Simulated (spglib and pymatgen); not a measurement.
Film: GaFe3, Pm-3m (No. 221), a = b = c = 3.6380 Å, α = β = γ = 90.00°.

Substrate: MgO, Fm-3m (No. 225), a = b = c = 4.1940 Å, α = β = γ = 90.00°; face (110).

Q: How well do low-index faces of GaFe3 match MgO (110)? Give a small common cell within about 3 % in length and 1 % in angle.

A: This is not unique; one that fits is lattice matching after Zur and McGill, cells up to 250 Å², about 3 % in length and 1 % in angle, strain as put on the film; geometry alone, chemistry at the interface ignored.

```csv
film face,film meshes,substrate meshes,area (Å²),side 1 (Å),side 2 (Å),angle (°),strain 1 (%),strain 2 (%)
(001),14,15,186.6,5.14,36.32,90.0,-0.2,+0.9
(110),2,3,37.3,5.14,7.26,90.0,-0.2,-0.2
(111),8,15,186.6,5.14,36.32,90.0,-0.2,+1.9
(211),7,18,223.9,5.14,43.59,90.0,-0.2,-1.2
```

MgO: Structure: Materials Project mp-1265, relaxed with DFT.

Coordinates from mp-19870 of the Materials Project (computed, not measured). Worked out with spglib and pymatgen to 0.01 Å.
